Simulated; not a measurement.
A starting guess for PbO$_{2}$:

```yaml
crystal:
  lattice:
    - [4.95770, 0.00000, 0.00000]
    - [0.00000, 4.95770, 0.00000]
    - [0.00000, 0.00000, 3.38790]
  atoms:
    - { symbol: Pb, position: [0.00000, 0.00000, 0.00000] }
    - { symbol: Pb, position: [0.50000, 0.50000, 0.50000] }
    - { symbol: O, position: [0.30720, 0.30720, 0.00000] }
    - { symbol: O, position: [0.19280, 0.80720, 0.50000] }
    - { symbol: O, position: [0.69280, 0.69280, 0.00000] }
    - { symbol: O, position: [0.80720, 0.19280, 0.50000] }
```

Question: What pressure and largest force component does r²SCAN in a plane-wave PAW code find here?

Answer: 2.5 GPa and 0.02 eV/Å.

Question: Cell and atoms are relaxed under the start's symmetry. What changes?

Answer: The volume grows by 1.6 % and the energy changes by -2 meV/atom; space group P4_2/mnm. Structure at the end of this first relaxation, on a coarse k-mesh:
```yaml
crystal:
  lattice:
    - [4.98457, 0.00000, 0.00000]
    - [0.00000, 4.98457, 0.00000]
    - [0.00000, 0.00000, 3.40572]
  atoms:
    - { symbol: Pb, position: [0.00000, 0.00000, 0.00000] }
    - { symbol: Pb, position: [0.50000, 0.50000, 0.50000] }
    - { symbol: O, position: [0.30726, 0.30726, 0.00000] }
    - { symbol: O, position: [0.19274, 0.80726, 0.50000] }
    - { symbol: O, position: [0.69274, 0.69274, 0.00000] }
    - { symbol: O, position: [0.80726, 0.19274, 0.50000] }
```

The r²SCAN relaxation kept the symmetry of its start. Spin–orbit coupling is left out wherever it is not named.

Potentials: the later of the program's two PAW sets.
